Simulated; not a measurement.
BaTiO3 in space group P4mm (No. 99; Ba on 1b, Ti on 1a, O on 2c, O on 1a) at seven volumes, DFT-r²SCAN with PAW potentials, shape and atoms relaxed at each. One row is withheld.

```json
[
 {"V (Å³/atom)": "11.813", "P (GPa)": "16.29"},
 {"V (Å³/atom)": "12.202", "P (GPa)": "9.25"},
 {"V (Å³/atom)": "12.591", "P (GPa)": "4.00"},
 {"V (Å³/atom)": "12.981", "P (GPa)": "0.00"},
 {"V (Å³/atom)": "13.370", "P (GPa)": "-2.91"},
 {"V (Å³/atom)": "13.760", "P (GPa)": "?"},
 {"V (Å³/atom)": "14.149", "P (GPa)": "-5.90"}
]
```

Problem. Fit the shown pressures and predict the withheld one.

Solution. P = (3/2)B₀(x^(7/2) − x^(5/2))[1 + (3/4)(B′ − 4)(x − 1)] with x = (V₀/V)^(2/3). Least squares on the six rows gives V₀ = 12.981 Å³/atom, B₀ = 110 GPa, B′ = 10.14. At V = 13.760, x = 0.9619 and P = -4.70 GPa. The run itself gave -4.84 GPa.

The structure changes along the series: at the smallest volume the cell has relaxed to practically cubic (a = c = 3.894 Å) and its polar displacements have all but vanished, while at the largest a = 3.966 and c = 4.497 Å. The fitted B₀ and B′ therefore describe this whole path, with its changing tetragonal distortion, and not the stiffness of one fixed structure.

The r²SCAN relaxation kept the symmetry of its start. At this level the phase is dynamically unstable (imaginary phonons). No spin polarisation was allowed. Spin–orbit coupling is left out wherever it is not named.

Potentials: the earlier of the program's two PAW sets.
